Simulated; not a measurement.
A run. Input:

Input:
```yaml
crystal:
  lattice:
    - [4.4666164995, 0.0, 0.0]
    - [0.0, 4.4666164995, 0.0]
    - [0.0, 0.0, 3.0931278892]
  atoms:
    - { symbol: Ru, position: [0.5, 0.5, 0.5] }
    - { symbol: Ru, position: [0.0, 0.0, 0.0] }
    - { symbol: O, position: [0.8061277909, 0.1938722091, 0.5] }
    - { symbol: O, position: [0.1938722091, 0.8061277909, 0.5] }
    - { symbol: O, position: [0.3061277909, 0.3061277909, 0.0] }
    - { symbol: O, position: [0.6938722091, 0.6938722091, 0.0] }
kpoints:
  mp_grid: { grid: [9, 9, 13] }
hamiltonian:
  xc: pbesol
  pseudopotentials: { paw: { folder: ./paw }, kind: paw }
scf:
  occupations: { method: fermi_dirac, width: 0.1 }
phonons:
  method: dfpt
  response_accuracy: low
  eigenvectors: true
  rigid_motions: translations
```

Output (shortened):

```
Pseudopotential: Ru, paw, valence charge 16
Pseudopotential: O, paw, valence charge 6
Functional definition: PBEsol
Crystal: 6 atoms, lattice volume = 61.710 Å³
Basis set: ecut = 420 eV, 1203 PW (Γ), exchange–correlation on 60×60×48 points (8 copies of the dense FFT grid, shifted against one another)
Bands: 34, of which v1, the nominal top of the filled ones, is band 28 counted from 1 (27 counted from 0)
Symmetry: 16 space group operations
k-points: 287 of 1053 (irreducible under 2 space group operations, time reversal used)
SCF iter   1: F=—  HF=-13873.380046 eV  |F-HF|=—  |Δ(HF+E_count)|=         —  Δρ=9.76e-2  dr2=3.28e0  ethr=3.10e-3  ⟨swp⟩=5.5  Hψ=36501  notcnv=0
preconditioner: auto → Kerker (q_TF=auto, 2.685 Å⁻¹)
SCF iter   2: F=—  HF=-13873.076698 eV  |F-HF|=—  |Δ(HF+E_count)|=   3.03e-1  Δρ=5.17e-2  dr2=1.00e0  ethr=3.10e-3  ⟨swp⟩=2.0  Hψ=13358  notcnv=0
SCF iter   3: F=—  HF=-13872.939559 eV  |F-HF|=—  |Δ(HF+E_count)|=   1.37e-1  Δρ=5.23e-3  dr2=9.28e-3  ethr=1.79e-3  ⟨swp⟩=2.9  Hψ=16435  notcnv=0
SCF iter   4: F=—  HF=-13872.941845 eV  |F-HF|=—  |Δ(HF+E_count)|=   2.29e-3  Δρ=1.18e-3  dr2=1.03e-3  ethr=1.66e-5  ⟨swp⟩=2.1  Hψ=19058  notcnv=0
SCF iter   5: F=—  HF=-13872.942271 eV  |F-HF|=—  |Δ(HF+E_count)|=   4.26e-4  Δρ=4.41e-4  dr2=2.09e-4  ethr=1.83e-6  ⟨swp⟩=2.7  Hψ=16174  notcnv=0
SCF iter   6: F=—  HF=-13872.942319 eV  |F-HF|=—  |Δ(HF+E_count)|=   4.81e-5  Δρ=1.27e-4  dr2=1.14e-5  ethr=3.73e-7  ⟨swp⟩=2.1  Hψ=13744  notcnv=0
SCF iter   7: F=—  HF=-13872.942322 eV  |F-HF|=—  |Δ(HF+E_count)|=   2.61e-6  Δρ=3.28e-5  dr2=5.24e-7  ethr=2.04e-8  ⟨swp⟩=2.2  Hψ=13868  notcnv=0
SCF iter   8: F=—  HF=-13872.942322 eV  |F-HF|=—  |Δ(HF+E_count)|=   4.67e-7  Δρ=1.07e-5  dr2=5.02e-8  ethr=9.35e-10  ⟨swp⟩=2.6  Hψ=17250  notcnv=0
SCF iter  11: F=-13872.942322 eV  HF=-13872.942322 eV  |F-HF|=3.64e-12  |Δ(HF+E_count)|=  8.00e-11  Δρ=9.46e-8  dr2=2.48e-12  ethr=1.00e-12  ⟨swp⟩=6.0  Hψ=44918  notcnv=0
SCF 1 converged in 11 iterations: F = -13872.942322 eV  dr2 = 2.48e-12
DFPT response loops at Γ: preconditioner auto → Kerker (q_TF=auto, 2.685 Å⁻¹) (partly filled bands, converged f_vac=0.021) …
SCF converged after 11 iterations
Free energy (F): -13872.942322 eV
Harris-Foulkes:  -13872.942322 eV  (|F-HF|=3.64e-12)
Internal energy: -13872.824621 eV  (E = F + TS)
E sigma→0 (E₀):  -13872.883471 eV
Entropy (-TS):   -0.117702 eV (-19.617 meV/atom)
Fermi energy:    13.155202 eV
--- Per-component energies (eV) ---
  E_band       = -367.009877
  E_kinetic    = 1587.644395
  E_local      = -4715.434176  (includes V_loc(G=0)·N_el)
  E_nonlocal   = 1037.587852
  E_hartree    = 1625.583411
  E_xc         = -616.249233
  E_vxc        = -785.751354  (∫ρ·V_xc dr)
  E_paw        = -7505.161842  (= ΣΔE_a)
  E_vpaw       = -742.227949  (= ΣTr[D̂ρ^β])
  E_aug_tail   = 0.004498  (compensation charges beyond the density's cutoff)
  E_ewald      = -5287.447271
  E_core_change = 0.647745  (= ΣΔE_core)
  E_smearing   = -0.117702  (= −TS)
  E_closure    = 0.000000  (closes the sum)
  Σ components = -13872.942322   (vs F -13872.942322, Δ=0.00e0)
  [band-id]    e_kinetic+e_local+e_nonlocal+2·e_hartree+e_vxc+e_vpaw+e_augmentation_tail = -367.009912   (vs E_band -367.009877, Δ=-3.46e-5)
--- Band table (eV; the first three rows and the last of 287) ---
  k-point 0: bands = ["-60.3022", "-60.2946", "-30.5873", "-30.5873", "-30.1834", "-30.1797", "-30.1797", "-30.1547", "-7.2075", "-6.1201", "-5.0699", "-5.0699", "4.4331", "4.5553", "5.6703", "6.1004", "6.1004", "8.7590", "8.7901", "8.7901", "10.2673", …
  k-point 1: bands = ["-60.3014", "-60.2940", "-30.5863", "-30.5863", "-30.1945", "-30.1780", "-30.1780", "-30.1667", "-7.1516", "-6.0883", "-5.1047", "-5.1047", "4.4951", "4.6388", "5.7340", "6.1223", "6.1223", "8.5610", "8.8572", "8.8572", "9.9218", …
  k-point 2: bands = ["-60.2992", "-60.2925", "-30.5835", "-30.5835", "-30.2252", "-30.2001", "-30.1732", "-30.1732", "-6.9920", "-6.0027", "-5.1997", "-5.1997", "4.6709", "4.8777", "5.9236", "6.1922", "6.1922", "8.0789", "9.0271", "9.0271", "9.2633", …
  k-point 286: bands = ["-60.2868", "-60.2867", "-30.5756", "-30.5746", "-30.3626", "-30.3611", "-30.1495", "-30.1492", "-6.0873", "-6.0452", "-5.4463", "-5.4020", "5.4255", "5.5024", "6.1697", "6.2053", "7.4479", "7.7561", "8.3088", "8.4875", "8.8013", …
--- Phonons (Γ-DFPT): 4 representative perturbations + reference, on 287 of 1053 k-points (Σ response iterations 12) ---
  ASR residual: 2.087e-3 → 0.000e0 eV/Å²; symmetrization residual: 4.194e-5 eV/Å²
  ASR residual per site (eV/Å²): 2.09e-3 2.09e-3 3.26e-4 3.26e-4 3.26e-4 3.26e-4
  Γ frequencies (cm⁻¹): 0.00 0.00 0.00 179.16 188.85 287.48 287.48 413.56 422.74 422.74 509.53 509.53 549.89 583.68 625.13 645.01 645.01 710.50
  non-analytic LO–TO correction: not included (Born effective charges unavailable; polar crystals: no LO–TO splitting at Γ)
```

Cost: roughly 4 core-minutes on shared cores.

Space group P4_2/mnm (rutile). The PBEsol relaxation kept the symmetry of its start; of distortions, only those at the zone centre were tested. No spin polarisation was allowed. As this level gives no gap, phonon frequencies hold no LO–TO term and depend on the k-mesh and smearing (Fermi–Dirac, 0.1 eV here). Spin–orbit coupling is left out wherever it is not named.

Potentials: the earlier of the program's two PAW sets. The files were generated under PBE; for other functionals the program regenerates the frozen cores, and for LDA and PBEsol the local potential too.

The program is a plane-wave DFT code.
